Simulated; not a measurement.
# Computed properties of CuI

CuI:
```cif
data_Cu2I2
_chemical_formula_sum 'Cu2 I2'
_space_group_name_H-M_alt 'P 1'
_space_group_IT_number 1
_cell_length_a 4.29994
_cell_length_b 4.29994
_cell_length_c 7.07049
_cell_angle_alpha 90.000
_cell_angle_beta 90.000
_cell_angle_gamma 120.000
loop_
_space_group_symop_operation_xyz
  'x, y, z'
loop_
_atom_site_label
_atom_site_type_symbol
_atom_site_fract_x
_atom_site_fract_y
_atom_site_fract_z
_atom_site_occupancy
Cu1 Cu 0.66667 0.33333 0.99910 1
Cu2 Cu 0.33333 0.66667 0.49910 1
I1 I 0.66667 0.33333 0.62610 1
I2 I 0.33333 0.66667 0.12610 1
```

Space group P6_3mc (No. 186), wurtzite; conventional cell a = b = 4.300 Å, c = 7.070 Å, α = β = 90.00°, γ = 120.00°.

Method: DFT-HSE06 with PAW potentials. The cell and atoms are relaxed at this level. Other levels are named where they apply.

### Cell and energy

```json
{
  "volume_per_atom": "28.30 Å³",
  "density": "5.59 g/cm³"
}
```

### Electronic structure

```json
{
  "band_gap": "2.64 eV (direct)",
  "valence_band_maximum": "at Γ",
  "conduction_band_minimum": "at Γ"
}
```

### Mechanics

```json
{
  "Bulk modulus (Birch–Murnaghan fit)": "36.4 GPa",
  "Pressure derivative B′": "5.2"
}
```

### Charges

```json
{
 "bader_charges": "Cu +0.38, I -0.38 e"
}
```

A made-up cell: these elements were put on the sites of a structure type; the Crystallography Open Database files this formula in space group No. 186, but the cells were not matched. It is not the phase usual at ambient conditions (space group No. 216). The cell was relaxed with HSE06 under the symmetry of its start; its stability against distortions is not shown here. No spin polarisation was allowed. The hybrid was solved on a coarse mesh, the path and, where they were found, the r²SCAN edge points; its band edges are the extreme levels among these. Spin–orbit coupling is left out wherever it is not named.

Potentials: the later of the program's two PAW sets.
